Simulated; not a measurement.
An elastic tensor (GPa, Voigt order, standard axes) from the unnamed program at the PBEsol level (PAW):

```
 198  58.4  55.0   0.0   0.0   0.0
58.4   198  55.0   0.0   0.0   0.0
55.0  55.0   214   0.0   0.0   0.0
 0.0   0.0   0.0  67.5   0.0   0.0
 0.0   0.0   0.0   0.0  67.5   0.0
 0.0   0.0   0.0   0.0   0.0  69.6
```

Q: Which compound is it?
A. WN, P-6m2 (N on 1a, W on 1d)
B. AlV2C, P6_3/mmc (Al on 2c, V on 4f, C on 2a)
C. BeS, P6_422 (Be on 3c, S on 3d)
D. TaSi2, P6_422 (Ta on 3c, Si on 6i)

A: C, BeS, P6_422 (Be on 3c, S on 3d)

The start of the workflow was typed in or built on a structure type; neither database checked (COD, Materials Project) lists it. COD files the formula under space group No. 216, so this cell is another polymorph or a model. Whether it is the stable phase at ambient conditions was not checked. The cell was relaxed with PBEsol under the symmetry of its start; phonons on a q-mesh show no instability.

Potentials: the earlier of the program's two PAW sets. The files were generated under PBE; for other functionals the program regenerates the frozen cores, and for LDA and PBEsol the local potential too.
